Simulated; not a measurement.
MgSe:
```xyz
4
Lattice="4.2203 0.0000 0.0000 -2.1102 3.6549 0.0000 0.0000 0.0000 6.7826" Properties=species:S:1:pos:R:3 pbc="T T T"
Mg     2.1102     1.2183     3.3749
Mg     0.0000     2.4366     6.7662
Se     2.1102     1.2183     5.9512
Se     0.0000     2.4366     2.5599
```

Cartesian axes are those of the cell as given.

**Question.** Give the high-frequency dielectric tensor and the Born effective charge tensors of the independent atoms from DFPT, the unnamed program at the PBEsol level (PAW).

**Answer.** 
ε∞:
```
4.71  0.00  0.00
0.00  4.71  0.00
0.00  0.00  4.84
```
Z* of atom 1 (Mg), rows: field, columns: displacement, in e:
```
1.88  0.00  0.00
0.00  1.88  0.00
0.00  0.00  1.96
```
Z* of atom 3 (Se), rows: field, columns: displacement, in e:
```
-1.88   0.00   0.00
 0.00  -1.88   0.00
 0.00   0.00  -1.96
```

Space group P6_3mc (wurtzite). The workflow started from a Materials Project entry (that database holds measured and hypothetical structures alike); the Crystallography Open Database copy checked does not list it. COD files the formula under space group No. 225. Its standing as an ambient phase is unchecked. The cell was relaxed with PBEsol under the symmetry of its start; whether a distortion lowers the energy is not shown. Spin–orbit coupling is left out wherever it is not named.

Potentials: the later of the program's two PAW sets.
